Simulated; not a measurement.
## Ta₃Al and its competing phases

All numbers below come from DFT PBE, scalar-relativistic, plane waves, PAW. All cells share a 420 eV cutoff and Γ-centred k meshes spaced at most about 0.3 Å⁻¹ (about 0.25 or finer for metals, 2π included). No spin polarisation.

Energies over the elements count from the elements' standard structures at the same level, with no fitted energy shifts.

These are static total energies at zero pressure. These runs have no spin–orbit coupling, which can matter for Ta.

The competitors are the elements and 3 reference phases of this chemical system (from databases or known types: Ta2Al, Ta5Al3, TaAl3), relaxed at the same level; other known phases may be missing.

The candidate was reached from: random cell.

```cif
data_structure
_symmetry_space_group_name_H-M 'P6/mmm'
_symmetry_Int_Tables_number 191
_cell_length_a 4.5866
_cell_length_b 4.5866
_cell_length_c 4.8954
_cell_angle_alpha 90.000
_cell_angle_beta 90.000
_cell_angle_gamma 120.000
_cell_volume 89.18
loop_
_atom_site_label
_atom_site_type_symbol
_atom_site_symmetry_multiplicity
_atom_site_Wyckoff_symbol
_atom_site_fract_x
_atom_site_fract_y
_atom_site_fract_z
_atom_site_occupancy
Ta1 Ta 2 c 0.33333 0.66667 0.00000 1
Ta2 Ta 1 b 0.00000 0.00000 0.50000 1
Al1 Al 1 a 0.00000 0.00000 0.00000 1
```

Q: Where does it stand against these competitors?

A: Not stable. Its formation energy is 1.368 eV/atom. The lowest competing mixture at this composition is this:

| phase | space group | source | share of atoms | ΔE_f (eV/atom) |
| --- | --- | --- | --- | --- |
| Ta | - | element | 0.2500 | -0.0011 |
| Ta2Al | P4_2/mnm (No. 136) | Materials Project | 0.7500 | -0.249 |

The lowest database cell of Ta (-0.0011) lies slightly below the reference, hence the non-zero entry.

The mixture lies at -0.187 eV/atom, and the candidate lies 1.56 eV/atom above it. The candidate matches no cell in the subsets of the Crystallography Open Database and the Materials Project at hand. A phase this far over the hull is unlikely to be made. It has the Li3N type.
